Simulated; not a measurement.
A starting guess for TaSi2:

```
CELL_PARAMETERS angstrom
      4.78000     0.00000     0.00000
     -2.39000     4.13960     0.00000
      0.00000     0.00000     6.56400
ATOMIC_POSITIONS crystal
  Si 0.16665 0.33330 0.50000
  Si 0.83335 0.16665 0.83333
  Si 0.66670 0.83335 0.16667
  Si 0.83335 0.66670 0.50000
  Si 0.16665 0.83335 0.83333
  Si 0.33330 0.16665 0.16667
  Ta 0.50000 0.00000 0.50000
  Ta 0.50000 0.50000 0.83333
  Ta 0.00000 0.50000 0.16667
```

Question: What pressure and largest force component does plane-wave PAW PBEsol find here?

Answer: -1.3 GPa and 0.72 eV/Å.

Question: Cell and atoms are relaxed under the start's symmetry. What changes?

Answer: The volume shrinks by 0.9 % and the energy changes by -16 meV/atom; space group P6_222. Structure at the end of this first relaxation, on a coarse k-mesh:
```
CELL_PARAMETERS angstrom
      4.75796     0.00000     0.00000
     -2.37898     4.12051     0.00000
      0.00000     0.00000     6.56285
ATOMIC_POSITIONS crystal
  Si 0.15958 0.31915 0.50000
  Si 0.84042 0.15958 0.83333
  Si 0.68085 0.84042 0.16667
  Si 0.84042 0.68085 0.50000
  Si 0.15958 0.84042 0.83333
  Si 0.31915 0.15958 0.16667
  Ta 0.50000 0.00000 0.50000
  Ta 0.50000 0.50000 0.83333
  Ta 0.00000 0.50000 0.16667
```

Symmetry was held in the PBEsol relaxation. No spin polarisation was allowed. Spin–orbit coupling is left out wherever it is not named.

Potentials: the later of the program's two PAW sets.
